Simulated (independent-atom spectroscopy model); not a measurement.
## Al₂Ru: neutron scattering length density

Material: Al₂Ru, density 6.245 g/cm³ (from a DFT-relaxed cell). Computed from tabulated neutron scattering lengths and cross sections; absorption goes as the wavelength, and magnetic scattering is left out.

Input settings:

```yaml
task: "neutron"
elements: ["Al", "Ru"]
counts: [2, 1]
density: 6.245   # g/cm^3
wavelength: 4.75   # A
hydrogen: "none present"
```

Wavelength 4.75 Å.

| Property | Result |
| --- | --- |
| Scattering length density | 3.38 × 10⁻⁶ Å⁻² |
| Critical q | 0.0130 Å⁻¹ |
| Absorption coefficient | 0.194 cm⁻¹ |
| Incoherent coefficient | 0.0101 cm⁻¹ |
| N × coherent cross section (no crystal structure) | 0.223 cm⁻¹ |
| 1/e length, absorption and incoherent | 49.1 mm |
| X-ray scattering length density at Cu Kα (rₑNΣf₁, Henke) | 48.2 × 10⁻⁶ Å⁻² |
